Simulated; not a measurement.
Ti2N:
```
CELL_PARAMETERS angstrom
      4.86142     0.00000     0.00000
      0.00000     4.86142     0.00000
      0.00000     0.00000     2.97954
ATOMIC_POSITIONS crystal
  Ti 0.79713 0.20287 0.50000
  Ti 0.20287 0.79713 0.50000
  Ti 0.29713 0.29713 0.00000
  Ti 0.70287 0.70287 0.00000
  N  0.50000 0.50000 0.50000
  N  0.00000 0.00000 0.00000
```

Relaxed with LDA. Special points in fractions of this cell's reciprocal vectors: Γ (0.000, 0.000, 0.000); X (0.000, 0.500, 0.000); M (0.500, 0.500, 0.000); Z (0.000, 0.000, 0.500); R (0.000, 0.500, 0.500); A (0.500, 0.500, 0.500).

Q: List the band energies nearest the Fermi level at these points for DFT-LDA with PAW potentials.

A: In eV from the Fermi level; about four levels below and three above (degenerate sets whole), none deeper than 8.9 eV; points with the same levels are listed once.

```tsv
k	below	above
Γ	-3.72 -3.37 -1.93 -0.15	0.41 0.54 0.93 0.93
X	-1.97 -1.97 -0.91 -0.91	1.12 1.12 1.29 1.29
M	-1.39 -1.39 -1.04 -1.04	1.01 1.01 1.11 1.11
Z	-1.20 -1.20 -1.14 -1.14	1.83 1.83 2.31 2.31
R	-1.11 -1.11 -0.72 -0.72	1.44 1.44 2.52 2.52
A	-0.79 -0.79 -0.68 -0.68	0.93 0.93 2.33 2.33
```

Space group P4_2/mnm (anti-rutile). The workflow started from a Materials Project entry (that database holds measured and hypothetical structures alike); the Crystallography Open Database files this formula in space group No. 136, but the cells were not matched. Whether it is the stable phase at ambient conditions was not checked. The cell was relaxed with LDA under the symmetry of its start; of distortions, only those at the zone centre were tested. No spin polarisation was allowed.

Potentials: the later of the program's two PAW sets.
